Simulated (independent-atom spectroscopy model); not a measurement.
Calculated for a thin film: kinematic factor at the mean atomic weight, Rutherford cross section in the laboratory frame with L'Ecuyer screening, area = atoms × cross section. Energy loss, isotope splitting and nuclear resonances are left out, resolution is ideal, and atoms about as light as the ion give no peak. Conditions: 1.5 MeV ⁴He ions, scattering angle 170°.

Q: Which composition gives this spectrum?

```tsv
energy (keV)	relative intensity
1168	24.2
1226	100.0
1260	46.1
1331	86.9
```

In this model the signal per atom, relative to the largest, is 0.279 for the peak at 1168, 0.383 for the peak at 1226, 0.530 for the peak at 1260, 1.00 for the peak at 1331.

A. Cs₂Zr₂CuSe₄
B. CsZrCuSe₃
C. Cs₂Zr₂Cu₃Se₃
D. Cs₂ZrCu₂Se

A: B. Assignments: 1168 Cu, 1226 Se, 1260 Zr, 1331 Cs. Intensity over signal per atom gives Cu 24.2/0.279 ≈ 87, Se 100.0/0.383 ≈ 260, Zr 46.1/0.530 ≈ 87, Cs 86.9/1.00 ≈ 87, in the ratio 1 : 3 : 1 : 1.
